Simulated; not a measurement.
MoSe2:
```xyz
6
Lattice="3.3078 0.0000 0.0000 -1.6539 2.8646 0.0000 0.0000 0.0000 13.1682" Properties=species:S:1:pos:R:3 pbc="T T T"
Mo     0.0000     1.9097     3.2920
Mo     1.6539     0.9549     9.8761
Se     0.0000     1.9097     8.2208
Se     1.6539     0.9549     1.6367
Se     1.6539     0.9549     4.9473
Se     0.0000     1.9097    11.5314
```

Relaxed with r²SCAN+D4.

### Question
Map the electron localisation function on the plane through (0.333, 0.667, 0.250) spanned by u = [0, 0, 1] and v = [1, -1, 0] in lattice vectors, from DFT-r²SCAN+D4 with PAW potentials.

### Answer
x is the fraction of u, y of v (the angle between them is 90°; rows are the nearest grid lines); atoms in the plane: Mo at (0.00, 0.00), Mo at (0.50, 0.33), Se at (0.37, 0.00), Se at (0.87, 0.33), Se at (0.13, 0.33), Se at (0.63, 0.00).
```
|:#%-..    -@@@=.:#*--*#:.=@@@-    ..-%#:|
|=##-:..   -@@@+.-#*--*#-.+@@@-   ..:-##=|
|%#=.::.   .#@@%##%*--*%##%@@#.   .::.=#%|
|#+..:..    +%@%%%#*--*#%%%@%+    ..:..+#|
|-:.....    -#%%###+--+###%%#-    .....:-|
|:.....     .=****+=--=+****=.     .....:|
|=-..           ...:--:...           ..-=|
|=-.              .:--:.              .-=|
|=-:               :--:               :-=|
|=-:..            ..--..            ..:-=|
|=--=++++-      ..........      -++++=--=|
|--+*####*:    ............    :*####*+--|
|--*#%%%%%+    ..:..==..:..    +%%%%%#*--|
|:-*%%#%@@#.   .::.-##-.::.   .#@@%#%%*-:|
|.-*#=:*@@@:   ..::####::..   :@@@*:=#*-.|
|.-*#:.=@@@-    ..-%##%-..    -@@@=.:#*-.|
|.-*#-.=@@@-   ..:-%##%-:..   -@@@=.-#*-.|
|.-##+-*@@%:   .:::#%%#:::.   :%@@*-+##-.|
|.:*%%%@@@+  -*###=-++-=###*-  +@@@%%%*:.|
|::-#%%%%#: .*%%%%#----#%%%%*. :#%%%%#-::|
|*=-+#%##=  =%@%%%%+::+%%%%@%=  =##%#+-=*|
|%#=-+*+-.  #@@%#%%*::*%%#%@@#  .-+*+-=#%|
|=##-::.   -@@@+.-#*--*#-.+@@@-   .::-##=|
|:#%-..    -@@@=.:#*--*#:.=@@@-    ..-%#:|
```
Scale: ten equal steps from 0.008 (start of ' ') to 0.892 (end of '@'), in the order ' .:-=+*#%@'; x runs from 0.000 to 1.00, y from 0.000 (bottom) to 1.00 (top).

The density is the valence pseudo-density with augmentation charge, so density and ELF within about 1 Å of a nucleus are not all-electron values.

Space group P6_3/mmc. The cell was relaxed with r²SCAN+D4 under the symmetry of its start; of distortions, only those at the zone centre were tested. The run is not spin-polarised.

Potentials: the later of the program's two PAW sets.
